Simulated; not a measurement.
## A decomposition energy, worked out: MgCd2SeS2

These are results of an electronic-structure code, DFT PBE, scalar-relativistic, plane waves, PAW, not measurements. Settings: cutoff 420 eV, Γ-centred meshes spaced at most about 0.3 Å⁻¹ (2π included), Gaussian smearing. No spin polarisation.

Formation energies are uncorrected and refer to the elements' standard structures at the same level.

Temperature and zero-point effects are left out. Weakly bound directions are ill-defined at this level, which has no dispersion term (MgCd2SeS2 P-4m2). The reference forms of S and Se are held partly by dispersion forces, which this level lacks.

A trial structure of MgCd2SeS2 (reached from: Pr2FeSi2Ru type (P-4m2); relaxed: space group P-4m2 (No. 115), a = 3.752 Å, c = 11.217 Å) has a formation energy of -0.581 eV/atom. At its composition the lowest mixture among the elements and 25 reference phases computed alike (others may be missing) consists of these:

```json
{"phase": "CdS (P6_3mc)", "source": "COD", "ΔE_f (eV/atom)": "-0.660"}
{"phase": "CdSe (F-43m)", "source": "Materials Project", "ΔE_f (eV/atom)": "-0.633"}
{"phase": "MgS (Fm-3m)", "source": "textbook type", "ΔE_f (eV/atom)": "-1.444"}
```

Q: Write the balanced decomposition and find its energy per atom, per formula unit and per mole of formula units.

A: Balancing Mg, Cd, Se and S gives MgCd2SeS2 → CdS + CdSe + MgS. The left side holds 6 atoms, and the products take 2/6 (CdS), 2/6 (CdSe) and 2/6 (MgS) of them. The mixture therefore lies at 2/6 × (-0.660) + 2/6 × (-0.633) + 2/6 × (-1.444) = -0.912 eV/atom. The reaction energy is -0.912 − (-0.581) = -0.331 eV/atom. Times 6 atoms that is -1.986 eV per MgCd2SeS2, and times 96.485 it is -192 kJ per mole of MgCd2SeS2. Decomposition is downhill, so the trial structure is unstable against this mixture.
